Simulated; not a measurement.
Ru:
```xyz
1
Lattice="0.0000 1.8729 1.8729 1.8729 0.0000 1.8729 1.8729 1.8729 0.0000" Properties=species:S:1:pos:R:3 pbc="T T T"
Ru     0.0000     0.0000     0.0000
```

Relaxed with LDA. Special points in fractions of this cell's reciprocal vectors: Γ (0.000, 0.000, 0.000); X (0.500, 0.000, 0.500); U (0.625, 0.250, 0.625); K (0.375, 0.375, 0.750); L (0.500, 0.500, 0.500); W (0.500, 0.250, 0.750).

Problem. List the band energies nearest the Fermi level at these points for LDA in a plane-wave PAW code.

Solution. In eV from the Fermi level; about four levels below and three above (degenerate sets whole), none deeper than 8.9 eV; … stands for higher levels left out; points with the same levels are listed once.

```tsv
k	below	above
Γ	-8.18 -2.76 -2.76 -2.76	…
X	-6.74 -6.25	1.80 …
U	-5.78 -4.81 -1.57	0.15 …
L	-6.39 -2.89 -2.89	1.02 …
W	-5.19 -3.65 -3.65 -0.55	…
```

Space group Fm-3m (fcc (Cu type)). The workflow started from an entry of the Crystallography Open Database (COD), which files this formula under 2 space groups. It is not the phase usual at ambient conditions (space group No. 194). The cell was relaxed with LDA under the symmetry of its start; its stability against distortions is not shown here. The run is not spin-polarised. Scalar-relativistic: spin–orbit coupling is off unless named, which matters more the heavier the elements.

Potentials: the later of the program's two PAW sets.
